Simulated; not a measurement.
Input:

Input:
```yaml
crystal:
  lattice:
    - [2.2462284955, -4.7243688881, 0.0]
    - [2.2462284955, 4.7243688881, 0.0]
    - [0.0, 0.0, 4.3094762905]
  atoms:
    - { symbol: Li, position: [0.412271753, 0.587728247, 0.75] }
    - { symbol: Li, position: [0.587728247, 0.412271753, 0.25] }
    - { symbol: Li, position: [0.2391122443, 0.7608877557, 0.25] }
    - { symbol: Li, position: [0.7608877557, 0.2391122443, 0.75] }
    - { symbol: Ga, position: [0.0760924947, 0.9239075053, 0.75] }
    - { symbol: Ga, position: [0.9239075053, 0.0760924947, 0.25] }
kpoints:
  mp_grid: { grid: [10, 10, 10] }
  band_path:
    path:
      - [[0.0, 0.0, 0.0], [-0.5, 0.5, 0.0], [-0.3065145497, 0.6934854503, 0.0]]  # Γ-Y-C_0
      - [[0.3065145497, 0.3065145497, 0.0], [0.0, 0.0, 0.0], [0.0, 0.0, 0.5], [0.3065145497, 0.3065145497, 0.5]]  # Σ_0-Γ-Z-A_0
      - [[-0.3065145497, 0.6934854503, 0.5], [-0.5, 0.5, 0.5], [-0.5, 0.5, 0.0]]  # E_0-T-Y
      - [[0.0, 0.0, 0.0], [0.0, 0.5, 0.0], [0.0, 0.5, 0.5], [0.0, 0.0, 0.5], [-0.5, 0.5, 0.5]]  # Γ-S-R-Z-T
    npoints: 10
hamiltonian:
  xc: r2scan
  pseudopotentials: { kind: paw }
scf:
  n_extra_bands: 12
  convergence: { dr2_threshold: 0.0000000001 }
  occupations: { method: gaussian, width: 0.1 }
checkpoint: { write: metal.run }
output:
  forces: true
  stress: true
  eigenvalues: true
  cutoff_correction: 700 eV
  dos:
    e_range: [-15.0, 12.0]
    de: 0.05
    nscf_kmesh: { grid: [15, 15, 15] }
    projected: { site_lists: { cell: [Ga, Li] } }
```

Output (shortened):

```
Pseudopotential: Li, paw, valence charge 3
Pseudopotential: Ga, paw, valence charge 13
Functional definition: r2SCAN
Crystal: 6 atoms, lattice volume = 91.464 Å³
Basis set: ecut = 500 eV, 2327 PW (Γ), exchange–correlation on 160×160×128 points (64 copies of the dense FFT grid, shifted against one another)
Bands: 31, of which v1, the nominal top of the filled ones, is band 19 counted from 1 (18 counted from 0)
Symmetry: 8 space group operations
Space group: Cmcm (ITA 63), of the structure as read, at distance tolerance 4.5e-5 Å
k-points: 186 of 1000
SCF iter   1: F=—  HF=-8402.987133 eV  |F-HF|=—  |Δ(HF+E_count)|=         —  Δρ=7.16e-3  dr2=5.60e-2  dr2_τ=6.58e-3  ethr=1.77e-3  ⟨swp⟩=5.6  Hψ=25411  notcnv=0  defer=300
preconditioner: auto → Kerker (q_TF=auto, 2.357 Å⁻¹)
SCF iter   2: F=—  HF=-8403.011710 eV  |F-HF|=—  |Δ(HF+E_count)|=   2.46e-2  Δρ=2.72e-3  dr2=1.66e-2  dr2_τ=9.40e-5  ethr=1.47e-4  ⟨swp⟩=2.0  Hψ=12013  notcnv=0  defer=1007
SCF iter   3: F=—  HF=-8403.010384 eV  |F-HF|=—  |Δ(HF+E_count)|=   1.33e-3  Δρ=2.13e-3  dr2=9.67e-3  dr2_τ=3.34e-5  ethr=4.37e-5  ⟨swp⟩=2.0  Hψ=7191  notcnv=0  defer=1007
SCF iter   4: F=—  HF=-8403.008701 eV  |F-HF|=—  |Δ(HF+E_count)|=   1.68e-3  Δρ=5.15e-4  dr2=3.47e-4  dr2_τ=1.40e-6  ethr=2.55e-5  ⟨swp⟩=2.0  Hψ=5687  notcnv=0  defer=1007
SCF iter   5: F=—  HF=-8403.008767 eV  |F-HF|=—  |Δ(HF+E_count)|=   6.57e-5  Δρ=1.33e-4  dr2=2.40e-5  dr2_τ=1.82e-7  ethr=9.12e-7  ⟨swp⟩=2.9  Hψ=8142  notcnv=0  defer=1007
SCF iter   6: F=—  HF=-8403.008780 eV  |F-HF|=—  |Δ(HF+E_count)|=   1.28e-5  Δρ=4.58e-5  dr2=2.30e-6  dr2_τ=1.26e-8  ethr=6.33e-8  ⟨swp⟩=2.0  Hψ=5688  notcnv=0  defer=1007
SCF iter   7: F=—  HF=-8403.008781 eV  |F-HF|=—  |Δ(HF+E_count)|=   1.24e-6  Δρ=1.13e-5  dr2=2.11e-7  dr2_τ=7.29e-10  ethr=6.06e-9  ⟨swp⟩=2.3  Hψ=7806  notcnv=0  defer=1007
SCF iter   8: F=—  HF=-8403.008781 eV  |F-HF|=—  |Δ(HF+E_count)|=   9.98e-8  Δρ=3.28e-6  dr2=1.87e-8  dr2_τ=5.82e-11  ethr=5.54e-10  ⟨swp⟩=3.0  Hψ=8321  notcnv=0  defer=1007
SCF iter  10: F=-8403.008781 eV  HF=-8403.008781 eV  |F-HF|=1.82e-12  |Δ(HF+E_count)|=  5.98e-10  Δρ=2.27e-7  dr2=8.78e-11  dr2_τ=4.07e-13  ethr=1.00e-12  ⟨swp⟩=8.3  Hψ=31155  notcnv=0
SCF 1 converged in 10 iterations: F = -8403.008781 eV  dr2 = 8.78e-11
NSCF: frozen V_eff on 114 k-points
NSCF: frozen V_eff on 512 k-points
SCF converged after 10 iterations
Free energy (F): -8403.008781 eV
Harris-Foulkes:  -8403.008781 eV  (|F-HF|=1.82e-12)
Internal energy: -8403.002182 eV  (E = F + TS)
E sigma→0 (E₀):  -8403.005482 eV
Entropy (-TS):   -0.006599 eV (-1.100 meV/atom)
Estimated correction to a cutoff of 700 eV: -0.003150 eV
Fermi energy:    5.205805 eV
--- Per-component energies (eV) ---
  E_band       = -512.760956
  E_kinetic    = 319.204323
  E_local      = -4887.594450  (includes V_loc(G=0)·N_el)
  E_nonlocal   = 715.118010
  E_hartree    = 2206.746801
  E_xc         = -167.079675
  E_vxc        = -180.066540  (∫ρ·V_xc dr)
  E_paw        = -4089.112666  (= ΣΔE_a)
  E_vpaw       = -903.301759  (= ΣTr[D̂ρ^β])
  E_aug_tail   = -0.000486  (compensation charges beyond the density's cutoff)
  E_vtau       = 10.386525  (kinetic-family band-sum trace: ∫τ·v_τ [+ j·A + Jᵃ·Aᵃ] dr)
  E_ewald      = -2498.977900
  E_core_change = -1.306140  (= ΣΔE_core)
  E_smearing   = -0.006599  (= −TS)
  E_closure    = 0.000000  (closes the sum)
  Σ components = -8403.008781   (vs F -8403.008781, Δ=0.00e0)
  [band-id]    e_kinetic+e_local+e_nonlocal+2·e_hartree+e_vxc+e_vpaw+e_augmentation_tail+e_vtau = -512.760775   (vs E_band -512.760956, Δ=1.82e-4)
--- Forces (eV/Å), atoms counted from 1 ---
  atom   1  Li     0.00000000    -0.00232228     0.00000000
  atom   2  Li     0.00000000     0.00232228     0.00000000
  atom   3  Li     0.00000000    -0.00031605     0.00000000
  atom   4  Li     0.00000000     0.00031605     0.00000000
  atom   5  Ga     0.00000000     0.00432253     0.00000000
  atom   6  Ga     0.00000000    -0.00432253     0.00000000
  max |Σ_I F_I| component: 0.00e0 eV/Å
--- Stress (GPa, compression-positive) ---
        0.010244       0.000000       0.000000
        0.000000       0.008022       0.000000
        0.000000       0.000000       0.013831
  P = ⅓ Tr σ = 0.0107 GPa (0.107 kbar)
--- Band table (eV; the first three rows and the last of 186) ---
  k-point 0: bands = ["-42.5902", "-42.5664", "-42.2683", "-42.2591", "-9.7428", "-9.6922", "-9.6507", "-9.6350", "-9.5867", "-9.5350", "-9.4795", "-9.4516", "-9.4449", "-9.3874", "-3.5579", "2.1761", "3.7972", "4.1802", "4.7775", "6.3903", "7.3164", …
  k-point 1: bands = ["-42.5896", "-42.5669", "-42.2681", "-42.2594", "-9.7505", "-9.6930", "-9.6371", "-9.6353", "-9.5900", "-9.5301", "-9.4772", "-9.4635", "-9.4520", "-9.3749", "-3.4808", "1.8526", "3.7635", "4.2215", "4.8665", "6.4670", "7.8196", …
  k-point 2: bands = ["-42.5878", "-42.5685", "-42.2675", "-42.2601", "-9.7612", "-9.6963", "-9.6412", "-9.6049", "-9.5991", "-9.5178", "-9.4960", "-9.4685", "-9.4535", "-9.3594", "-3.2494", "1.0516", "3.8403", "4.3386", "5.1315", "6.6900", "7.9806", …
  k-point 185: bands = ["-42.5777", "-42.5777", "-42.2641", "-42.2641", "-9.7391", "-9.7391", "-9.6291", "-9.6291", "-9.5527", "-9.5527", "-9.4785", "-9.4785", "-9.3915", "-9.3915", "-1.2430", "-1.2430", "2.3553", "2.3553", "5.8189", "5.8189", "8.6619", …
```

Cost: very roughly 2.4 core-minutes on shared cores.

The first step of the workflow began from a Materials Project structure, measured or hypothetical; the Crystallography Open Database files this formula in space group No. 63, but the cells were not matched. Whether it is the stable phase at ambient conditions was not checked. The r²SCAN relaxation kept the symmetry of its start; whether a distortion lowers the energy is not shown. Spin–orbit coupling is left out wherever it is not named.

Potentials: the later of the program's two PAW sets.

The program is a plane-wave DFT code.
